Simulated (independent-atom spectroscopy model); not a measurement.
Simulated: angle-resolved photoelectron peak ratio of a uniform film on a substrate, with effective attenuation lengths from TPP-2M inelastic mean free paths (nominal band gaps) corrected for elastic scattering by the single-scattering albedo, Dirac-Hartree-Slater cross sections, magic-angle geometry in the dipole approximation. Angles are from the surface normal. Film Si₃N₄ (3.12 g/cm³) on GaN (6.15 g/cm³), photon energy 1486.7 eV, peaks Si 2s (film) and Ga 2p3/2 (substrate).

Attenuation lengths: 2.72 nm for the film peak in the film, 0.930 nm for the substrate peak in the film and 0.707 nm in the substrate.

**Question.** The model is R = R∞·[1 − exp(−d/(L_f cos θ))]/exp(−d/(L_s cos θ)), with L_f and L_s the lengths of the film and substrate peaks in the film, and R∞ = 0.1570 the ratio of the two bulk signals. How thick is the film?

```
emission angle (°)  film/substrate ratio
                 0                 0.334
                10                 0.346
                20                 0.388
                30                 0.476
                40                 0.661
                45                 0.832
                50                  1.11
                55                  1.61
```

**Answer.** d = 1.5 nm. At normal emission 1 − exp(−d/L_f) = 0.424 and exp(−d/L_s) = 0.199, which gives R ≈ 0.334.
